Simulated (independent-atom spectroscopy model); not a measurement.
**X-ray reflectivity of LiF / SnO₂ / In / AlAs / GaAs**

Model calculation of the specular X-ray reflectivity by Parratt recursion with Névot-Croce roughness and Henke factors; no beam divergence or background; θ is the grazing angle of incidence, not 2θ. Photon energy 10000 eV; layers from the top.

| layer | density (g/cm³) | thickness (nm) | roughness of its top (nm) |
| --- | --- | --- | --- |
| LiF | 2.63 | 3.16 | 0.32 |
| SnO₂ | 6.01 | 22.7 | 0.23 |
| In | 6.97 | 15.6 | 0.77 |
| AlAs | 3.37 | 2.92 | 0.36 |
| GaAs | 5.32 | substrate | 0.62 |

```
θ (°)  log₁₀ R
 0.07    -0.01
 0.09    -0.01
 0.11    -0.01
 0.13    -0.02
 0.15    -0.02
 0.17    -0.03
 0.19    -0.03
 0.21    -0.04
 0.23    -0.06
 0.25    -0.11
 0.27    -0.28
 0.29    -1.08
 0.31    -0.74
 0.33    -1.75
 0.35    -1.43
 0.37    -1.62
 0.39    -2.56
 0.41    -1.71
 0.43    -1.81
 0.45    -2.84
 0.47    -2.50
 0.49    -2.16
 0.51    -2.49
 0.53    -3.57
 0.55    -2.90
 0.57    -2.68
 0.59    -2.80
 0.61    -3.02
 0.63    -3.11
 0.65    -2.97
 0.67    -2.87
 0.69    -3.06
 0.71    -3.89
 0.73    -3.57
 0.75    -3.06
 0.77    -3.14
 0.79    -4.07
 0.81    -3.73
 0.83    -3.08
 0.85    -3.07
 0.87    -3.61
 0.89    -4.38
 0.91    -3.38
 0.93    -3.24
 0.95    -3.59
 0.97    -4.15
 0.99    -3.52
 1.01    -3.31
 1.03    -3.51
 1.05    -4.10
```

The reflectivity stays below one half from 0.29° on. Away from its ends the grid shows 10 minima deeper than 0.02 in log₁₀ R, and log₁₀ R is -4.1 at 1.05°.
